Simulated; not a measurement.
# Elastic constants of Ti$_{3}$Ag: input and output

Theory: DFT PBEsol, scalar-relativistic, plane waves, PAW.

Launched with:
```bash
dft run input.yaml --threads 1 --pin off --max-ram 3072MiB --backend cpu --events-out ev --progress --plain --runs-dir out
```

Input (bare energies are in eV):
```yaml
crystal:
  lattice:
    - [4.0430233668, 0.0, 0.0]
    - [0.0, 4.0430233668, 0.0]
    - [0.0, 0.0, 4.0419405316]
  atoms:
    - { symbol: Ti, position: [0.0, 0.5, 0.5] }
    - { symbol: Ti, position: [0.5, 0.0, 0.5] }
    - { symbol: Ti, position: [0.5, 0.5, 0.0] }
    - { symbol: Ag, position: [0.0, 0.0, 0.0] }
basis:
  ecutwfc: 420
kpoints:
  mp_grid: { grid: [10, 10, 10] }
hamiltonian:
  xc: pbesol
scf:
  occupations: { method: fermi_dirac, width: 0.15 }
output:
  forces: true
  stress: true
  eigenvalues: true
elastic:
  mode: relaxed_ion
  amplitude: 0.005
  stencil: two_point
```

From the output:
```
--- Elastic constants: 4 strain directions × 2 members + reference (group order 16) ---
  dense FFT box of the reference and of every strained cell: 30×30×30
  strains applied: 11, 33, 23, 12; error gains: componentwise 1.00 (the most a stress slope's error grows in a printed constant), spectral 1.41 (1 for all six strains in a standard setting)
  C = ∂σ_k/∂η_j (tension-positive GPa; Voigt order 11 22 33 23 13 12):
       152.630    109.470    109.550      0.000      0.000     -0.000
       109.470    152.630    109.550      0.000      0.000     -0.000
       109.557    109.557    152.573      0.000      0.000     -0.000
         0.000      0.000      0.000     42.496      0.000      0.000
         0.000      0.000      0.000      0.000     42.496      0.000
        -0.000     -0.000      0.000      0.000      0.000     42.496
  reference stress σ⁰ (GPa):      0.008      0.008     -0.003     -0.000     -0.000     -0.000
  C* (energy form; C + prestress term) asymmetry max|C*_kj − C*_jk| = 5.138e-3 GPa — a small one proves nothing (zero by symmetry where the batch's group is 432, −43m or m−3m); a large one is finite-difference/SCF noise where every solve ...
  moduli (Voigt/Reuss/Hill, GPa): K = 123.89/123.89/123.89   G = 34.11/30.59/32.35   E = 89.29   ν = 0.380
  mechanically stable: yes (min eigenvalue of sym C = 42.50 GPa)
  strain η (Voigt 11):  stress-route row diagonal C_11 = 152.63 GPa, energy-path curvature d²(F+E_count+ΔE)/dδ²/Ω₀ = 152.64 GPa
         δ    σ_11 (GPa) F (eV) n_scf n_hpsi n_pw
    -5.000e-3      -0.7614      -14943.9296998      10  148222   1328   relax 0 steps, max|allowed force component| 5.11e-29 eV/Å
     5.000e-3       0.7649      -14943.9296722       7  117776   1332   relax 0 steps, max|allowed force component| 1.78e-28 eV/Å
  strain η (Voigt 33):  stress-route row diagonal C_33 = 152.57 GPa, energy-path curvature d²(F+E_count+ΔE)/dδ²/Ω₀ = 152.57 GPa
         δ    σ_33 (GPa) F (eV) n_scf n_hpsi n_pw
    -5.000e-3      -0.7727      -14943.9296754      10   86426   1328   relax 0 steps, max|allowed force component| 2.56e-29 eV/Å
     5.000e-3       0.7530      -14943.9296964       7   68740   1328   relax 0 steps, max|allowed force component| 2.59e-29 eV/Å
  strain η (Voigt 23):  stress-route row diagonal C_44 = 42.50 GPa, energy-path curvature d²(F+E_count+ΔE)/dδ²/Ω₀ = 42.48 GPa
         δ    σ_23 (GPa) F (eV) n_scf n_hpsi n_pw
    -5.000e-3      -0.2125      -14943.9302527       9  186946   1328   relax 0 steps, max|allowed force component| 0.00e0 eV/Å
     5.000e-3       0.2125      -14943.9302527       7  156274   1328   relax 0 steps, max|allowed force component| 0.00e0 eV/Å
  strain η (Voigt 12):  stress-route row diagonal C_66 = 42.50 GPa, energy-path curvature d²(F+E_count+ΔE)/dδ²/Ω₀ = 42.48 GPa
         δ    σ_12 (GPa) F (eV) n_scf n_hpsi n_pw
    -5.000e-3      -0.2125      -14943.9302528       9  111416   1328   relax 0 steps, max|allowed force component| 5.05e-29 eV/Å
     5.000e-3       0.2125      -14943.9302528       7   92991   1328   relax 0 steps, max|allowed force component| 2.62e-29 eV/Å
```

Time: 4.2 min on 1 thread of Arm Neoverse V1 (shared host), peak memory 0.83 GiB.

In a metal, frequencies and elastic constants depend on the k mesh and the smearing, soft modes and shear constants most.